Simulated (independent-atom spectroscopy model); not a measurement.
X-ray reflectivity of Ni / IrO₂ / InP

Simulated: specular X-ray reflectivity by Parratt recursion with Névot-Croce roughness and Henke factors; no beam divergence or background; θ is the grazing angle of incidence, not 2θ. Photon energy 8047.8 eV; layers from the top.

```
layer  density (g/cm³)  thickness (nm)  roughness of its top (nm)
   Ni             8.74            11.1                       0.27
 IrO₂            11.34            2.18                       0.73
  InP             4.81       substrate                       0.49
```

(θ (°), log₁₀ R): (0.100, 0.00), (0.150, -0.01), (0.200, -0.01), (0.250, -0.02), (0.300, -0.03), (0.350, -0.06), (0.400, -0.18), (0.450, -0.62), (0.500, -2.03), (0.550, -1.53), (0.600, -1.30), (0.650, -1.44), (0.700, -1.87), (0.750, -2.90), (0.800, -2.81), (0.850, -2.23), (0.900, -2.12), (0.950, -2.25), (1.000, -2.61), (1.050, -3.37), (1.100, -3.68), (1.150, -3.02), (1.200, -2.81), (1.250, -2.85), (1.300, -3.08), (1.350, -3.55), (1.400, -4.09), (1.450, -3.73), (1.500, -3.44), (1.550, -3.39), (1.600, -3.52), (1.650, -3.83), (1.700, -4.23), (1.750, -4.21), (1.800, -3.96), (1.850, -3.86), (1.900, -3.92), (1.950, -4.13), (2.000, -4.44), (2.050, -4.58), (2.100, -4.41), (2.150, -4.27), (2.200, -4.27), (2.250, -4.40), (2.300, -4.64), (2.350, -4.87), (2.400, -4.84), (2.450, -4.69), (2.500, -4.63), (2.550, -4.68), (2.600, -4.85), (2.650, -5.06), (2.700, -5.17), (2.750, -5.10), (2.800, -5.01), (2.850, -5.01), (2.900, -5.09), (2.950, -5.25), (3.000, -5.41), (3.050, -5.44)

The reflectivity stays below one half from 0.45° on. Away from its ends the grid shows 8 minima deeper than 0.02 in log₁₀ R, and log₁₀ R is -5.4 at 3.05°.
